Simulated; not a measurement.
A plane-wave DFT run (scalar-relativistic PAW potentials unless the input names others): input and command.

```yaml
crystal:
  lattice:
    - [4.5402813177, 0.0, 0.0]
    - [0.0, 4.5402813177, 0.0]
    - [0.0, 0.0, 4.5402813177]
  atoms:
    - { symbol: Rb, position: [0.0, 0.0, 0.0] }
    - { symbol: Ca, position: [0.5, 0.5, 0.5] }
    - { symbol: H, position: [0.0, 0.5, 0.5] }
    - { symbol: H, position: [0.5, 0.0, 0.5] }
    - { symbol: H, position: [0.5, 0.5, 0.0] }
basis:
  ecutwfc: 420
  ecutrho_ratio: 0
kpoints:
  mp_grid: { grid: [6, 6, 6] }
hamiltonian:
  xc: pbe
scf:
  occupations: { method: gaussian, width: 0.02 }
  max_iter: 50
output:
  forces: true
  eigenvalues: true
  stress: true
magnetization:
  noncollinear: true
  spin_orbit: true
```

```bash
dft run input.yaml --threads 1 --pin off --max-ram 2560MiB --backend cpu --events-out ev --progress --plain --runs-dir out
```

**Question.** Will this input run?

**Answer.** The program refuses it, because of a density cutoff too low for products of the waves, which reach up to 4 times the waves' cutoff (basis.ecutrho_ratio: not typed → 0). Without that key it is accepted.

Abridged log:
```
Error: invalid value for `basis.ecutrho_ratio`: must be in [1, 1024]; got 0
```